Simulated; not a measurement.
Be started on a B site next to B started in the widest void in zincblende BAs, 65 atoms, charge +2

Level of theory: DFT, PBEsol, PAW, plane waves.

Command:

```sh
dft run in.yaml --threads 4 --pin off --max-ram 42750MiB --runs-dir r --events-out ev --progress --plain --backend cuda --devices 0, --max-vram 37GiB
```

The input less its lattice and atoms:

```yaml
crystal:
  symmetry: { detect: false }
kpoints:
  mp_grid: { grid: [1, 1, 1], shift: [0.25, 0.25, 0.25] }
hamiltonian:
  xc: pbesol
total_charge: 2
scf:
  occupations: { method: fermi_dirac, width: 0.01 }
relax:
  f_tol: 0.03
  max_steps: 80
  escape_saddle: false
  adjacent_minimum: "off"
output:
  forces: true
  eigenvalues: true
  populations: true
  charged_corrections: { epsilon: 9.8 }
```

Start:

```
B Be As
1.0
     9.53576    0.00000    0.00000
     0.00000    9.53576    0.00000
     0.00000    0.00000    9.53576
B Be As
32 1 32
Direct
  0.00345 0.99698 0.00090
  0.99912 0.99958 0.50523
  0.99963 0.50273 0.00207
  0.00111 0.49595 0.50108
  0.50123 0.00126 0.00157
  0.50003 0.99910 0.50155
  0.49993 0.50188 0.00406
  0.25080 0.25050 0.00169
  0.25382 0.24876 0.50143
  0.25265 0.74862 0.99997
  0.24939 0.74831 0.49638
  0.74823 0.24807 0.99682
  0.74615 0.25026 0.50040
  0.74951 0.74606 0.00322
  0.75155 0.74887 0.50174
  0.24653 0.99899 0.24822
  0.24893 0.00003 0.75219
  0.24759 0.49808 0.24567
  0.25062 0.49599 0.75110
  0.75047 0.99896 0.25244
  0.75148 0.99922 0.75023
  0.74929 0.49967 0.24715
  0.74826 0.49697 0.74631
  0.99572 0.24528 0.25019
  0.00024 0.25127 0.75095
  0.00083 0.75131 0.25242
  0.99398 0.74719 0.75116
  0.50495 0.24982 0.25196
  0.49796 0.24876 0.74960
  0.49848 0.75130 0.24884
  0.49827 0.74634 0.75048
  0.50110 0.50120 0.74964
  0.49790 0.49920 0.49827
  0.12497 0.12602 0.12350
  0.12182 0.12618 0.62664
  0.12833 0.62192 0.12347
  0.12301 0.62488 0.62446
  0.62348 0.12241 0.12337
  0.62503 0.12838 0.62793
  0.62377 0.62728 0.12636
  0.62828 0.62595 0.62292
  0.37579 0.37594 0.12267
  0.37214 0.36829 0.62439
  0.37012 0.87318 0.12475
  0.37461 0.87601 0.62450
  0.87395 0.37698 0.12577
  0.87405 0.37597 0.62136
  0.88100 0.87670 0.12788
  0.87620 0.87646 0.62783
  0.37338 0.12677 0.37754
  0.37482 0.12584 0.87440
  0.37660 0.62486 0.37381
  0.37831 0.62164 0.87528
  0.87070 0.12871 0.37387
  0.87788 0.12342 0.87536
  0.87530 0.62502 0.37459
  0.87367 0.62655 0.87643
  0.12714 0.37674 0.37606
  0.12409 0.37657 0.87671
  0.12156 0.87291 0.37269
  0.12586 0.87297 0.87320
  0.62801 0.37686 0.37655
  0.62811 0.37624 0.87739
  0.62533 0.87415 0.37668
  0.62615 0.87592 0.87233
```

Steps:

```json
{"step": "start", "energy less the first (eV)": "0.000", "largest force component (eV/Å)": "1.571"}
{"step": "1", "energy less the first (eV)": "-1.273", "largest force component (eV/Å)": "1.304"}
{"step": "2", "energy less the first (eV)": "-1.639", "largest force component (eV/Å)": "1.086"}
{"step": "3", "energy less the first (eV)": "-1.796", "largest force component (eV/Å)": "0.671"}
{"step": "4", "energy less the first (eV)": "-1.891", "largest force component (eV/Å)": "0.419"}
{"step": "5", "energy less the first (eV)": "-1.966", "largest force component (eV/Å)": "0.315"}
{"step": "6", "energy less the first (eV)": "-1.998", "largest force component (eV/Å)": "0.374"}
{"step": "7", "energy less the first (eV)": "-2.018", "largest force component (eV/Å)": "0.223"}
{"step": "8", "energy less the first (eV)": "-2.030", "largest force component (eV/Å)": "0.154"}
{"step": "9", "energy less the first (eV)": "-2.040", "largest force component (eV/Å)": "0.086"}
{"step": "10", "energy less the first (eV)": "-2.043", "largest force component (eV/Å)": "0.072"}
{"step": "11", "energy less the first (eV)": "-2.053", "largest force component (eV/Å)": "0.203"}
{"step": "12", "energy less the first (eV)": "-2.069", "largest force component (eV/Å)": "0.258"}
{"step": "13", "energy less the first (eV)": "-2.107", "largest force component (eV/Å)": "0.435"}
{"step": "14", "energy less the first (eV)": "-2.206", "largest force component (eV/Å)": "0.740"}
{"step": "15", "energy less the first (eV)": "-2.386", "largest force component (eV/Å)": "1.237"}
{"step": "16", "energy less the first (eV)": "-2.636", "largest force component (eV/Å)": "0.888"}
{"step": "17", "energy less the first (eV)": "-2.802", "largest force component (eV/Å)": "0.251"}
{"step": "18", "energy less the first (eV)": "-2.836", "largest force component (eV/Å)": "0.573"}
{"step": "19", "energy less the first (eV)": "-2.877", "largest force component (eV/Å)": "0.173"}
{"step": "20", "energy less the first (eV)": "-2.960", "largest force component (eV/Å)": "0.419"}
{"step": "21", "energy less the first (eV)": "-3.072", "largest force component (eV/Å)": "0.327"}
{"step": "22", "energy less the first (eV)": "-3.143", "largest force component (eV/Å)": "0.553"}
{"step": "23", "energy less the first (eV)": "-3.231", "largest force component (eV/Å)": "0.964"}
{"step": "24", "energy less the first (eV)": "-3.307", "largest force component (eV/Å)": "0.737"}
{"step": "25", "energy less the first (eV)": "-3.350", "largest force component (eV/Å)": "0.449"}
{"step": "26", "energy less the first (eV)": "-3.385", "largest force component (eV/Å)": "0.183"}
{"step": "27", "energy less the first (eV)": "-3.388", "largest force component (eV/Å)": "0.028"}
```

A structure on the way, about -2.21 eV from the start:

```xyz
65
Lattice="9.5358 0.0000 0.0000 0.0000 9.5358 0.0000 0.0000 0.0000 9.5358" Properties=species:S:1:pos:R:3 pbc="T T T"
B     9.5328    9.5252    0.0126
B     0.0097    0.0089    4.7641
B     9.5033    4.7712    0.0230
B     9.5300    4.7673    4.7784
B     4.7528    9.5203    0.0407
B     4.7587    9.5270    4.7765
B     4.7238    4.7623    0.0725
B     2.3594    2.3804    0.0253
B     2.3763    2.3635    4.7280
B     2.3996    7.1552    9.5183
B     2.3457    7.1620    4.7748
B     7.2085    2.3607    0.0081
B     7.1602    2.3460    4.7635
B     7.1217    7.1483    0.0281
B     7.2855    7.2642    4.6403
B     2.3694    9.5256    2.3881
B     2.3447    9.5296    7.1641
B     2.3531    4.7762    2.3931
B     2.3089    4.7546    7.2045
B     7.1591    0.0305    2.3591
B     7.1376    9.5340    7.1626
B     7.1364    4.7570    2.3980
B     7.1559    4.8073    7.1079
B     9.5282    2.3778    2.3935
B     9.5219    2.3932    7.1599
B     0.0232    7.1548    2.3580
B     9.5105    7.1346    7.1596
B     4.7690    2.3723    2.3895
B     4.6966    2.2582    7.1983
B     4.7436    7.1424    2.4004
B     4.7850    7.2339    7.1658
B     5.4106    4.6011    6.6655
Be    4.7720    4.7639    4.8316
As    1.1782    1.1831    1.2083
As    1.1814    1.2019    5.9724
As    1.2010    5.9548    1.1697
As    1.1713    5.9574    5.9750
As    5.9500    1.2063    1.1770
As    5.9553    1.1729    5.9646
As    5.9446    5.9529    1.2273
As    6.0207    6.2791    5.8475
As    3.5436    3.5609    1.2435
As    3.4568    3.4677    6.1079
As    3.5685    8.3283    1.2152
As    3.5350    8.3604    5.9656
As    8.3361    3.5843    1.2166
As    8.3277    3.5580    5.9428
As    8.3411    8.3418    1.1995
As    8.3745    8.3785    5.9800
As    3.5795    1.1719    3.5700
As    3.5275    1.1250    8.4120
As    3.5201    5.9833    3.5878
As    3.5946    5.9076    8.3287
As    8.3556    1.1804    3.5792
As    8.3583    1.1776    8.3400
As    8.3846    5.9441    3.5369
As    8.3052    5.9633    8.3794
As    1.1765    3.5830    3.5816
As    1.1396    3.5698    8.3938
As    1.1797    8.3445    3.5810
As    1.1743    8.3278    8.3552
As    5.9931    3.5123    3.5801
As    5.8366    3.4974    8.4263
As    5.9520    8.3833    3.5306
As    5.9573    8.3694    8.3889
```

End:

```xyz
65
Lattice="9.5358 0.0000 0.0000 0.0000 9.5358 0.0000 0.0000 0.0000 9.5358" Properties=species:S:1:pos:R:3 pbc="T T T"
B     0.0016    0.0034    0.0264
B     9.5099    9.5111    4.7852
B     9.4990    4.7875    0.0592
B     9.5289    4.7681    4.8024
B     4.7763    0.0658    9.5056
B     4.7626    9.5244    4.7945
B     4.7609    4.7744    0.0499
B     2.4076    2.4254    0.0011
B     2.3111    2.3223    4.7428
B     2.3673    7.1650    0.0194
B     2.3422    7.2007    4.7848
B     7.1567    2.3598    0.0619
B     7.2598    2.2976    4.7943
B     7.1488    7.1492    0.0477
B     7.1337    7.1185    4.7890
B     2.3627    0.0119    2.3957
B     2.4026    0.0281    7.1512
B     2.3419    4.7844    2.3734
B     2.2948    4.8248    7.2348
B     7.1475    9.5222    2.4160
B     7.1554    9.5029    7.2018
B     7.1190    4.7773    2.4667
B     7.2337    4.7709    7.2618
B     0.0087    2.3865    2.3786
B     0.0031    2.3738    7.1936
B     9.5186    7.1544    2.4131
B     0.0003    7.1810    7.1770
B     4.7409    2.3629    2.4225
B     5.0000    2.5930    6.9774
B     4.7522    7.2325    2.3407
B     4.7412    7.1558    7.2076
B     5.2703    3.8219    5.7887
Be    4.6396    4.9376    4.6352
As    1.2050    1.2034    1.1887
As    1.1491    1.1633    5.9833
As    1.1611    5.9730    1.2096
As    1.1595    5.9973    5.9778
As    5.9583    1.1860    1.2339
As    6.0373    1.1223    5.9488
As    5.9461    5.9690    1.2458
As    5.9981    5.9602    6.1165
As    3.5760    3.5929    1.2374
As    3.2781    3.5951    5.9713
As    3.5472    8.4097    1.1619
As    3.5735    8.3410    5.9826
As    8.3130    3.5836    1.2520
As    8.3681    3.5631    6.0083
As    8.3378    8.3474    1.2248
As    8.3231    8.3299    5.9927
As    3.5653    1.1689    3.6018
As    3.5830    1.2584    8.3088
As    3.4473    6.1157    3.4643
As    3.5655    5.9630    8.3942
As    8.3931    1.1585    3.5664
As    8.3403    1.1842    8.3822
As    8.3380    5.9537    3.6186
As    8.3789    5.9996    8.4049
As    1.1638    3.5960    3.5771
As    1.1403    3.5887    8.4141
As    1.1593    8.3615    3.5999
As    1.1985    8.3693    8.3672
As    6.0078    3.4289    3.6529
As    6.0272    3.6154    8.4536
As    5.9483    8.3329    3.6043
As    5.9558    8.3393    8.3921
```

The run converged.

Time: 49 s of wall time on one NVIDIA H100 with 4 processor threads, on a host shared with other runs; peak host memory 1.4 GiB.

**Question.** How much energy did the relaxation gain, and which atom moved most?

**Answer.** 3.39 eV in 27 steps, from a start with small random displacements (neighbours that lie too close to an added atom are first pushed off); atom 32 (B) moved 1.73 Å, the median atom 0.06 Å (drift of the whole cell removed).

The one k point has no symmetry partners, which can distort the end along one axis.
